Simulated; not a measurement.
SiNF in space group P1 (No. 1; Pearson symbol aP9) under volume change, DFT-r²SCAN with PAW potentials, shape and atoms relaxed at each volume.

```json
[
 {"V (Å³/atom)": "12.265", "E − E(relaxed) (meV/atom)": "8.2", "P (GPa)": "2.48", "gap on the k-mesh (eV)": "4.55"},
 {"V (Å³/atom)": "12.669", "E − E(relaxed) (meV/atom)": "?", "P (GPa)": "?", "gap on the k-mesh (eV)": "?"},
 {"V (Å³/atom)": "13.074", "E − E(relaxed) (meV/atom)": "0.7", "P (GPa)": "0.61", "gap on the k-mesh (eV)": "4.39"},
 {"V (Å³/atom)": "13.478", "E − E(relaxed) (meV/atom)": "0.0", "P (GPa)": "0.00", "gap on the k-mesh (eV)": "4.33"},
 {"V (Å³/atom)": "13.882", "E − E(relaxed) (meV/atom)": "0.6", "P (GPa)": "-0.42", "gap on the k-mesh (eV)": "4.27"},
 {"V (Å³/atom)": "14.287", "E − E(relaxed) (meV/atom)": "2.0", "P (GPa)": "-0.71", "gap on the k-mesh (eV)": "4.23"},
 {"V (Å³/atom)": "14.691", "E − E(relaxed) (meV/atom)": "?", "P (GPa)": "?", "gap on the k-mesh (eV)": "?"}
]
```

Problem. Complete the blanks.

Solution. 
- 12.669, E − E(relaxed) (meV/atom): 3.3
- 12.669, P (GPa): 1.43
- 12.669, gap on the k-mesh (eV): 4.47
- 14.691, E − E(relaxed) (meV/atom): 4.1
- 14.691, P (GPa): -0.89
- 14.691, gap on the k-mesh (eV): 4.19

Problem. What does a third-order Birch–Murnaghan fit give for V₀, B₀ and B′?

Solution. V₀ = 13.48 Å³/atom, B₀ = 16.7 GPa, B′ = 10.2.

Problem. How does the gap respond to pressure near equilibrium?

Solution. dE_g/d ln V ≈ -1.9 eV, so dE_g/dP = −(dE_g/d ln V)/B₀ ≈ 120 meV/GPa (for the gap sampled on this mesh).

The start of the workflow was typed in or built on a structure type; neither database checked (COD, Materials Project) lists it. Whether it is the stable phase at ambient conditions was not checked. The cell was relaxed with r²SCAN; whether a distortion lowers the energy is not shown.

Potentials: the earlier of the program's two PAW sets. The files were generated under PBE; for other functionals the program regenerates the frozen cores, and for LDA and PBEsol the local potential too.
